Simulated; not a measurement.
A geometry of ScF3 away from equilibrium: the start of the relaxation of a generated trial cell of ScF3 in the AFLOW prototype AB3_hP8_194_c_bf (D0_18, as in Na3As). These are PBEsol (plane waves to 420 eV, PAW, scalar-relativistic) values and carry that method's errors. Γ-centred k-mesh 6×6×3 on the run's cell (coarser than for final values), Fermi–Dirac smearing 0.05 eV.

```xyz
8
Lattice="4.4136 0.0000 0.0000 -2.2068 3.8222 0.0000 0.0000 0.0000 7.7914" Properties=species:S:1:pos:R:3 pbc="T T T"
F      0.0000     0.0000     1.9478
F      0.0000     0.0000     5.8435
F      0.0000     2.5482     7.1447
F      2.2068     1.2741     3.2490
F      2.2068     1.2741     0.6467
F      0.0000     2.5482     4.5424
Sc     0.0000     2.5482     1.9478
Sc     2.2068     1.2741     5.8435
```

Question: Give the Cartesian forces on all atoms (eV/Å).

Answer: 
```csv
atom,Fx,Fy,Fz
F1,0.00,0.00,0.00
F2,0.00,0.00,0.00
F3,0.00,0.00,0.75
F4,0.00,0.00,0.75
F5,0.00,0.00,-0.75
F6,0.00,0.00,-0.75
Sc7,0.00,0.00,0.00
Sc8,0.00,0.00,0.00
```

Question: What is the pressure?

Answer: -26.6 GPa, compression positive.

No spin polarisation in the result.

The run could not lose the symmetry of its start.

The first start was generated by placing the elements on the sites of a structure type. A measured structure of ScF3 has the same space group, P6₃/mmc (No. 194); the sites were not compared with it.
